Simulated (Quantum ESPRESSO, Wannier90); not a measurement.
**PbI2 (R-3m), plane waves to Wannier functions**

Structure: Materials Project mp-22883, symmetrised, not relaxed again. COD (Crystallography Open Database) has the formula in 4 space groups, this one among them (matched by group alone). Method: PBEsol plane waves in Quantum ESPRESSO 7.5 (PseudoDojo norm-conserving files, 56 Ry, no spin polarisation, no spin-orbit coupling), Bloch states on a 8×8×8 mesh through Γ, Wannier90 4.0.1. Density: 8×8×8 mesh, cold smearing 0.01 Ry. Spin-orbit coupling is left out although heavy elements are present.

On the energy scale of pw.x, whose zero is arbitrary, the valence-band maximum lies at 2.84 eV.

Input w.win:

```
num_bands = 9
num_wann = 9
exclude_bands = 1-5,15-26
num_iter = 1000
conv_tol = 1.0e-6
conv_window = 4
write_hr = true
write_u_matrices = true
begin projections
f=0.0298,0.1645,0.2832:s
f=0.3451,0.2399,0.4795:s
f=-0.2528,0.0945,-0.4961:s
f=0.2438,-0.2751,0.3948:s
f=-0.3436,0.4295,0.3693:s
f=-0.0124,-0.4955,-0.0007:s
f=0.0154,0.4162,0.0785:s
f=-0.0888,-0.2079,0.1413:s
f=-0.2490,0.1079,-0.1541:s
end projections
begin unit_cell_cart
ang
   -2.3132999712    4.0067530832    0.0000000000
   -4.6265999423    0.0000000000    0.0000000000
   -2.3132999712    1.3355843611    7.3478570000
end unit_cell_cart
begin atoms_frac
Pb   0.0000000000  0.0000000000  0.0000000000
I    0.2486530000  0.2486530000  0.2540410000
I   -0.2486530000 -0.2486530000 -0.2540410000
end atoms_frac
mp_grid = 8 8 8
begin kpoints
0.0000000000 0.0000000000 0.0000000000
0.0000000000 0.0000000000 0.1250000000
0.0000000000 0.0000000000 0.2500000000
... (509 more lines: the 8x8x8 mesh through Gamma)
end kpoints
```

Input of pw2wannier90.x that gives the overlap and projection files (equivalent; here they were cut from one run over all bands):

```
&inputpp
  outdir = './out'
  prefix = 'pwscf'
  seedname = 'w'
  write_amn = .true.
  write_mmn = .true.
/
```

Output w.wout (banner and timings cut):

```
                                    ------
                                    SYSTEM
                                    ------

                              Lattice Vectors (Ang)
                    a_1    -2.313300   4.006753   0.000000
                    a_2    -4.626600   0.000000   0.000000
                    a_3    -2.313300   1.335584   7.347857

                   Unit Cell Volume:     136.21195  (Ang^3)

                        Reciprocal-Space Vectors (Ang^-1)
                    b_1     0.000000   1.568149  -0.285035
                    b_2    -1.358057  -0.784074  -0.285035
                    b_3     0.000000   0.000000   0.855104

 *----------------------------------------------------------------------------*
 |   Site       Fractional Coordinate          Cartesian Coordinate (Ang)     |
 +----------------------------------------------------------------------------+
 | pb   1   0.00000   0.00000   0.00000   |   -0.00000   0.00000   0.00000    |
 | i    1   0.24865   0.24865   0.25404   |   -2.31330   1.33558   1.86666    |
 | i    2  -0.24865  -0.24865  -0.25404   |    2.31330  -1.33558  -1.86666    |
 *----------------------------------------------------------------------------*
                                ------------
                                K-POINT GRID
                                ------------

             Grid size =  8 x  8 x  8      Total points =  512

 *---------------------------------- MAIN ------------------------------------*
 |  Number of Wannier Functions               :                 9             |
 |  Number of Objective Wannier Functions     :                 9             |
 |  Number of input Bloch states              :                 9             |
 |  Output verbosity (1=low, 5=high)          :                 1             |
 |  Timing Level (1=low, 5=high)              :                 1             |
 |  Optimisation (0=memory, 3=speed)          :                 3             |
 |  Length Unit                               :               Ang             |
 |  Post-processing setup (write *.nnkp)      :                 F             |
 |  Using Gamma-only branch of algorithms     :                 F             |
 *----------------------------------------------------------------------------*
 *------------------------------- WANNIERISE ---------------------------------*
 |  Total number of iterations                :              1000             |
 |  Number of CG steps before reset           :                 5             |
 |  Trial step length for line search         :             2.000             |
 |  Convergence tolerence                     :         0.100E-05             |
 |  Convergence window                        :                 4             |
 |  Iterations between writing output         :                 1             |
 |  Iterations between backing up to disk     :               100             |
 |  Write r^2_nm to file                      :                 F             |
 |  Write xyz WF centres to file              :                 F             |
 |  Write on-site energies <0n|H|0n> to file  :                 F             |
 |  Use guiding centre to control phases      :                 F             |
 |  Use phases for initial projections        :                 F             |
 *----------------------------------------------------------------------------*
 *-------------------------------- PLOTTING ----------------------------------*
 |  Plotting Hamiltonian in WF basis          :                 T             |
 *----------------------------------------------------------------------------*

 *---------------------------------- K-MESH ----------------------------------*
 +----------------------------------------------------------------------------+
 |                    Distance to Nearest-Neighbour Shells                    |
 |                    ------------------------------------                    |
 |          Shell             Distance (Ang^-1)          Multiplicity         |
 |          -----             -----------------          ------------         |
 |             1                   0.106888                      2            |
 |             2                   0.199230                      6            |
 |             3                   0.208569                      6            |
 |             4                   0.213776                      2            |
 |             5                   0.242352                      6            |
 |             6                   0.264877                      6            |
 |             7                   0.317217                      6            |
 |             8                   0.320664                      2            |
       ... (lines left out)
 +----------------------------------------------------------------------------+
 | The b-vectors are chosen automatically                                     |
 | The following shells are used:                       1,  2                 |
 +----------------------------------------------------------------------------+
 |                        Shell   # Nearest-Neighbours                        |
 |                        -----   --------------------                        |
 |                          1               2                                 |
 |                          2               6                                 |
 +----------------------------------------------------------------------------+
 | Completeness relation is fully satisfied [Eq. (B1), PRB 56, 12847 (1997)]  |
 +----------------------------------------------------------------------------+
 |                  b_k Vectors (Ang^-1) and Weights (Ang^2)                  |
 |                  ----------------------------------------                  |
 |            No.         b_k(x)      b_k(y)      b_k(z)        w_b           |
 |            ---        --------------------------------     --------        |
 |             1         0.000000    0.000000    0.106888    40.871694        |
 |             2         0.000000    0.000000   -0.106888    40.871694        |
 |             3        -0.169757   -0.098009   -0.035629     8.675293        |
 |             4         0.000000    0.196019   -0.035629     8.675293        |
 |             5        -0.169757    0.098009    0.035629     8.675293        |
 |             6         0.169757    0.098009    0.035629     8.675293        |
 |             7         0.000000   -0.196019    0.035629     8.675293        |
 |             8         0.169757   -0.098009   -0.035629     8.675293        |
 +----------------------------------------------------------------------------+
 |                           b_k Directions (Ang^-1)                          |
 |                           -----------------------                          |
 |            No.           x           y           z                         |
 |            ---        --------------------------------                     |
 |             1         0.000000    0.000000    0.106888                     |
 |             2        -0.169757   -0.098009   -0.035629                     |
 |             3         0.000000    0.196019   -0.035629                     |
 |             4        -0.169757    0.098009    0.035629                     |
 +----------------------------------------------------------------------------+

 Starting a new Wannier90 calculation ...

 Reading overlaps from w.mmn

 Reading projections from w.amn

 *------------------------------- WANNIERISE ---------------------------------*
 +--------------------------------------------------------------------+<-- CONV
 | Iter  Delta Spread     RMS Gradient      Spread (Ang^2)            |<-- CONV
 +--------------------------------------------------------------------+<-- CONV

 ------------------------------------------------------------------------------
 Initial State
  WF centre and spread    1  ( -1.610239,  0.857680,  2.419310 )     6.88926718
  WF centre and spread    2  ( -2.749067,  1.764172,  2.390203 )     8.54078190
  WF centre and spread    3  (  2.114622, -1.349401, -2.480472 )     4.93557089
  WF centre and spread    4  ( -0.844499,  0.365665,  3.432818 )    15.47857444
  WF centre and spread    5  ( -1.747133,  0.647504,  2.315757 )    15.13515417
  WF centre and spread    6  (  2.911291, -0.732690, -1.171665 )     7.83046634
  WF centre and spread    7  ( -2.345164,  0.897259,  1.202675 )     9.62469252
  WF centre and spread    8  (  0.346059, -0.079622,  0.376148 )     4.89827950
  WF centre and spread    9  (  1.261081, -1.032980, -1.253177 )     6.04318776
  Sum of centres and spreads ( -2.663048,  1.337588,  7.231596 )    79.37597472

      0     0.794E+02     0.0000000000       79.3759747147  <-- CONV
        O_D=      6.0569430 O_OD=     56.6198160 O_TOT=     79.3759747 <-- SPRD
 ------------------------------------------------------------------------------
      1    -0.170E+02     2.8394852467       62.3512909276  <-- CONV
        O_D=      5.5098173 O_OD=     40.1422579 O_TOT=     62.3512909 <-- SPRD
      2    -0.714E+01     3.9131004578       55.2162748268  <-- CONV
        O_D=      3.7176492 O_OD=     34.7994099 O_TOT=     55.2162748 <-- SPRD
      3    -0.815E+01     3.1697000455       47.0675463640  <-- CONV
        O_D=      2.8818393 O_OD=     27.4864913 O_TOT=     47.0675464 <-- SPRD
      4    -0.612E+01     3.2148922550       40.9427411550  <-- CONV
        O_D=      1.9511090 O_OD=     22.2924164 O_TOT=     40.9427412 <-- SPRD
      5    -0.503E+01     2.9462182306       35.9137595787  <-- CONV
        O_D=      1.7100873 O_OD=     17.5044565 O_TOT=     35.9137596 <-- SPRD
       ... (lines left out)
    100    -0.436E-02     0.0705743835       19.0534573866  <-- CONV
        O_D=      0.0087605 O_OD=      2.3454812 O_TOT=     19.0534574 <-- SPRD
       ... (lines left out)
    200    -0.999E-03     0.0314176023       18.8110566991  <-- CONV
        O_D=      0.0072462 O_OD=      2.1045947 O_TOT=     18.8110567 <-- SPRD
       ... (lines left out)
    300    -0.194E-03     0.0203208490       18.7617431620  <-- CONV
        O_D=      0.0067162 O_OD=      2.0558112 O_TOT=     18.7617432 <-- SPRD
       ... (lines left out)
    400    -0.238E-04     0.0051098696       18.7537891704  <-- CONV
        O_D=      0.0066437 O_OD=      2.0479298 O_TOT=     18.7537892 <-- SPRD
       ... (lines left out)
    500    -0.385E-05     0.0019477071       18.7525873912  <-- CONV
        O_D=      0.0066320 O_OD=      2.0467397 O_TOT=     18.7525874 <-- SPRD
       ... (lines left out)
    569    -0.959E-06     0.0010316664       18.7524293949  <-- CONV
        O_D=      0.0066304 O_OD=      2.0465832 O_TOT=     18.7524294 <-- SPRD
    570    -0.941E-06     0.0013951408       18.7524284543  <-- CONV
        O_D=      0.0066303 O_OD=      2.0465824 O_TOT=     18.7524285 <-- SPRD
    571    -0.925E-06     0.0010085151       18.7524275290  <-- CONV
        O_D=      0.0066303 O_OD=      2.0465815 O_TOT=     18.7524275 <-- SPRD
             <<<     Delta < 1.000E-06  over  4 iterations     >>>
             <<< Wannierisation convergence criteria satisfied >>>
 Final State
  WF centre and spread    1  ( -1.749786,  1.010377,  1.498806 )     2.11950244
  WF centre and spread    2  ( -2.316943,  1.336675,  2.339259 )     1.94697498
  WF centre and spread    3  (  2.313305, -1.335549, -2.339289 )     1.94691135
  WF centre and spread    4  (  0.000390, -0.649361,  5.852669 )     2.12097729
  WF centre and spread    5  ( -2.311981,  1.984551,  1.494084 )     2.12143938
  WF centre and spread    6  (  2.875455, -1.010583, -1.495130 )     2.12098926
  WF centre and spread    7  ( -2.874485,  1.010733,  1.492600 )     2.12205524
  WF centre and spread    8  (  0.000000, -0.000000,  0.000000 )     2.13262058
  WF centre and spread    9  (  1.750749, -1.011259, -1.495140 )     2.12095702
  Sum of centres and spreads ( -2.313296,  1.335583,  7.347858 )    18.75242753

         Spreads (Ang^2)       Omega I      =    16.699215741
        ================       Omega D      =     0.006630310
                               Omega OD     =     2.046581478
    Final Spread (Ang^2)       Omega Total  =    18.752427529
```
